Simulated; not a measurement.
FeAs:
```
FeAs
1.0
    3.33480     0.00000     0.00000
    0.00000     5.53110     0.00000
    0.00000     0.00000     6.07723
Fe As
4 4
Direct
  0.00000   0.75404   0.79554
  0.50000   0.74596   0.20446
  0.50000   0.24596   0.29554
  0.00000   0.25404   0.70446
  0.00000   0.95655   0.42559
  0.50000   0.54345   0.57441
  0.50000   0.04345   0.92559
  0.00000   0.45655   0.07441
```
The run is spin-polarised; directions of the spins, atom by atom: ↑ ↓ ↑ ↓ 0 0 0 0.

Relaxed with r²SCAN. Special points in fractions of this cell's reciprocal vectors: Γ (0.000, 0.000, 0.000); X (0.500, 0.000, 0.000); S (0.500, 0.500, 0.000); Y (0.000, 0.500, 0.000); Z (0.000, 0.000, 0.500); U (0.500, 0.000, 0.500); R (0.500, 0.500, 0.500); T (0.000, 0.500, 0.500).

List the band energies nearest the Fermi level at these points for r²SCAN in a plane-wave PAW code.

In eV from the Fermi level; about four levels below and three above (degenerate sets whole), none deeper than 8.9 eV; points with the same levels are listed once.

```json
[
 {"k": "Γ ↑", "below": "-0.70 -0.58 -0.22 -0.22", "above": "1.10 1.53 1.83"},
 {"k": "X ↑", "below": "-1.22 -1.22 -0.86 -0.86", "above": "1.08 1.08 1.43 1.43"},
 {"k": "S ↑", "below": "-1.01 -1.01 -0.46 -0.46", "above": "1.02 1.02 1.23 1.23"},
 {"k": "Y ↑", "below": "-0.51 -0.41 -0.37 -0.25", "above": "0.70 1.20 1.53"},
 {"k": "Z ↑", "below": "-0.69 -0.69 -0.39 -0.39", "above": "1.11 1.11 1.42 1.42"},
 {"k": "U ↑", "below": "-1.30 -1.30 -0.89 -0.89", "above": "0.77 0.77 1.47 1.47"},
 {"k": "R ↑", "below": "-0.52 -0.52 -0.18 -0.18", "above": "1.31 1.31 1.36 1.36"},
 {"k": "T ↑", "below": "-0.59 -0.59 -0.43 -0.43", "above": "0.54 0.54 2.04 2.04"}
]
```

Space group Pnma. The workflow started from an entry of the Crystallography Open Database (COD). Whether it is the stable phase at ambient conditions was not checked. The r²SCAN relaxation kept the symmetry of its start, as lowered by the spin order; whether a distortion lowers the energy is not shown. Spin order of the final state: antiferromagnetic, chosen from 4 collinear starts compared on coarse meshes (ties went to the first, and starts can fall back to one state), not a proven ground state. Other orbital occupations within this spin state were not tried. Point labels and valley counts follow the cell and symmetry of the run, lower than the named group. Spin–orbit coupling is left out wherever it is not named.

Potentials: the later of the program's two PAW sets.
